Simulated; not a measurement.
**How far is this Ti3Ge8Mo from the hull?**

Computed with DFT PBE, scalar-relativistic, plane waves, PAW. All cells share a 420 eV cutoff and Γ-centred k meshes spaced at most about 0.3 Å⁻¹ (about 0.25 or finer for metals, 2π included). No spin polarisation.

The zero of energy is the elements' standard structures at the same level; no fitted shifts are applied.

Temperature and zero-point effects are left out. The k mesh leaves some 4 meV/atom of noise in the energy of each metallic cell.

The competitors are the elements and 12 reference phases of this chemical system (from databases or known types, among them Ge2Mo, Ge3Mo5, GeMo3, Ti3Ge, Ti5Ge3, Ti5Ge4, Ti6Ge5, TiGe), relaxed at the same level; other known phases may be missing.

The candidate was reached from: Ti/Mo ordered on a cell of TiGe2.

```
Ti Ge Mo
1.0
     2.50938   -4.41125    0.00000
     2.50938    4.41125    0.00000
     0.00000    0.00000    8.63934
Ti Ge Mo
3 8 1
Cartesian
  2.5094 0.0000 4.3197
  1.2547 2.2056 2.1680
  1.2547 -2.2056 6.4713
  2.5094 0.0000 7.1949
  0.0000 0.0000 2.8710
  1.2547 2.2056 7.8754
  1.2547 -2.2056 3.5921
  1.2547 2.2056 5.0473
  1.2547 -2.2056 0.7640
  2.5094 0.0000 1.4444
  0.0000 0.0000 5.7683
  0.0000 0.0000 0.0000
```

The lowest competing mixture at this composition:

| phase | space group | source | share of atoms | ΔE_f (eV/atom) |
| --- | --- | --- | --- | --- |
| Ge2Mo | Pnma (No. 62) | COD | 0.2500 | -0.162 |
| TiGe2 | Fddd (No. 70) | COD | 0.7500 | -0.424 |

Question: What are the hull's energy here, the candidate's formation energy and its margin?

Answer: The hull lies at -0.358 eV/atom, the weighted sum of the last column. The candidate has -0.338 eV/atom, which is 20 meV/atom above it. The candidate matches no cell in the subsets of the Crystallography Open Database and the Materials Project at hand. That margin is within the range where metastable phases are often made. Whether it is a true minimum wasn't tested by phonons. It holds Ge–Ge chains (shortest 2.63 Å).
